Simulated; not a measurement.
Formation energies at 0 K from plane-wave PAW PBE, against the elements in the same set-up, with no fitted corrections:

| phase | ΔH_f (eV/atom) |
|---|---|
| SiW3, Fm-3m (Si on 4a, W on 4b, W on 8c) | 0.183 |
| SiW, I4_1md (W on 4a, Si on 4a) | -0.104 |
| SiW2, P4/nmm (W on 2a, W on 2c, Si on 2c) | 0.098 |

Problem. Is Si2W (MoSi2 type, I4/mmm) stable against these phases and the elements? Estimate its formation energy too.

Solution. Its ΔH_f is -0.342 eV/atom. The lowest competing mixture is 0.67 SiW + 0.33 Si (fractions of atoms) at -0.070 eV/atom, so it lies 272 meV/atom below it and is stable within this set. The known silicide W5Si3 is not among the phases compared here; including it could narrow this margin, which is set by a constructed SiW cell.

Constructed cells (a structure type filled with these elements, in neither database checked): SiW3, Fm-3m (Si on 4a, W on 4b, W on 8c); SiW, I4_1md (W on 4a, Si on 4a); SiW2, P4/nmm (W on 2a, W on 2c, Si on 2c). All cells were relaxed under the symmetry of their starts (and spin orders); stability against distortions was not tested throughout. Rows with no word on spin ran without spin polarisation. Spin–orbit coupling is left out wherever it is not named.

Potentials: the later of the program's two PAW sets.

Formation energies count from the lowest solids of the elements computed at the same level, not from gases.
